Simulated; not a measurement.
hypothetical SnS$_{2}$ (rutile)

```
CELL_PARAMETERS angstrom
      6.20054     0.00000     0.00000
      0.00000     6.20054     0.00000
      0.00000     0.00000     3.80652
ATOMIC_POSITIONS crystal
  Sn 0.00000 0.00000 0.00000
  Sn 0.50000 0.50000 0.50000
  S  0.30824 0.30824 0.00000
  S  0.80824 0.19176 0.50000
  S  0.19176 0.80824 0.50000
  S  0.69176 0.69176 0.00000
```

The volume is varied about the relaxed value V₀ at fixed cell shape. The atoms relax within the cell's symmetry.

Method: PBE (plane waves to 420 eV, PAW, scalar-relativistic). k mesh 6×6×9 (Γ-centred), Fermi-Dirac smearing 0.05 eV. Compression counts positive. At this level the bands of SnS2 touch or barely overlap. SnS2 was placed on the rutile prototype; in this space group it isn't among the measured cells at hand, so it is a hypothetical phase, unless it forms under other conditions; the measured ambient cells at hand have space group No. 164. SnS2 was relaxed with its symmetry unable to fall. The PAW data are the program's earlier set.

At one point of the scan the stress tensor (GPa) is:

```
    6.7      0.0      0.0
    0.0      6.7      0.0
    0.0      0.0      9.4
```

**Question.** Which point is it?
A) V/V₀ = 0.872
B) V/V₀ = 0.840
C) V/V₀ = 0.904
D) V/V₀ = 0.968

**Answer.** C, V/V₀ = 0.904

(A scan under strain: stresses follow from slopes of the energy per volume, elastic moduli from its curvatures.)
